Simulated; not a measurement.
C:
Space group R-3m, hexagonal axes (No. 166); a = b = 2.5031 Å, c = 18.6375 Å, α = β = 90.00°, γ = 120.00°

```
atom  site  symmetry       x       y       z
----  ----  --------  ------  ------  ------
C       6c        3m  0.0000  0.0000  0.2643
C       6c        3m  0.0000  0.0000  0.1807
C       6c        3m  0.0000  0.0000  0.0412
```
(The calculation used a cell of 6 atoms; values per cell refer to that cell.)

Relaxed with PBEsol.

Question: Decompose the optical modes at the zone centre into irreducible representations, and say which are infrared and Raman allowed.

Answer: Point group -3m: Γ_opt = 3A1g + 2A2u + 3Eg + 2Eu. Infrared: A2u, Eu. Raman: A1g, Eg.

Question: Assign frequencies (DFPT, plane-wave PAW PBEsol).

Answer: Eu 464, Eg 478, A1g 877, A2u 884, Eg 1219, Eu 1236, A1g 1275, A2u 1282, A1g 1304, Eg 1308 cm⁻¹.

The start of the workflow was typed in or built on a structure type; the Crystallography Open Database files this formula in space group No. 166, but the cells were not matched. It is not the phase usual at ambient conditions (space group No. 194, 227). The cell was relaxed with PBEsol under the symmetry of its start; its stability against distortions is not shown here.

Potentials: the earlier of the program's two PAW sets. The files were generated under PBE; for other functionals the program regenerates the frozen cores, and for LDA and PBEsol the local potential too.
